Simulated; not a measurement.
A starting guess for SiGe:

```
CELL_PARAMETERS angstrom
      1.95975     1.13146     6.40051
     -1.95975     1.13146     6.40051
      0.00000    -2.26292     6.40051
ATOMIC_POSITIONS crystal
  Si 0.93750 0.93750 0.93750
  Si 0.06250 0.06250 0.06250
  Ge 0.43750 0.43750 0.43750
  Ge 0.56250 0.56250 0.56250
```

Task: What pressure and largest force component does the unnamed program at the r²SCAN level (PAW) find here?

Result: 0.2 GPa and 0.49 eV/Å.

Task: Cell and atoms are relaxed under the start's symmetry. What changes?

Result: The volume grows by 0.2 % and the energy changes by -6 meV/atom; space group R-3m. Structure at the end of this first relaxation, on a coarse k-mesh:
```
CELL_PARAMETERS angstrom
      1.96215     1.13285     6.39672
     -1.96215     1.13285     6.39672
      0.00000    -2.26570     6.39672
ATOMIC_POSITIONS crystal
  Si 0.93881 0.93881 0.93881
  Si 0.06119 0.06119 0.06119
  Ge 0.43597 0.43597 0.43597
  Ge 0.56403 0.56403 0.56403
```

The start of the workflow was typed in or built on a structure type; neither database checked (COD, Materials Project) lists it. Its standing as an ambient phase is unchecked. The r²SCAN relaxation kept the symmetry of its start; its stability against distortions is not shown here.

Potentials: the earlier of the program's two PAW sets. The files were generated under PBE; for other functionals the program regenerates the frozen cores, and for LDA and PBEsol the local potential too.
